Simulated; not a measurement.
SiS₂ in space group Ibam (No. 72; S on 8j, Si on 4a) at seven volumes, r²SCAN+D4 in a plane-wave PAW code, shape and atoms relaxed at each. One row is withheld.

| V (Å³/atom) | P (GPa) | gap on the k-mesh (eV) |
|---|---|---|
| 22.394 | 1.58 | 2.95 |
| 23.132 | 0.90 | 3.03 |
| 23.870 | 0.38 | 3.10 |
| 24.608 | 0.00 | 3.17 |
| 25.347 | -0.28 | 3.24 |
| 26.085 | ? | ? |
| 26.823 | -0.63 | 3.35 |

Fit the shown pressures and predict the withheld one.

P = (3/2)B₀(x^(7/2) − x^(5/2))[1 + (3/4)(B′ − 4)(x − 1)] with x = (V₀/V)^(2/3). Least squares on the six rows gives V₀ = 24.605 Å³/atom, B₀ = 11.1 GPa, B′ = 9.23. At V = 26.085, x = 0.9618 and P = -0.49 GPa. The run itself gave -0.49 GPa.

Do the same for the gap.

A parabola in y = ln(V/V₀) gives E_g = 3.17 + (2.2)y + (-2)y² eV; at y = 0.0584 that is 3.30 eV. The run gave 3.30 eV.

The r²SCAN+D4 relaxation kept the symmetry of its start.

Potentials: the later of the program's two PAW sets.
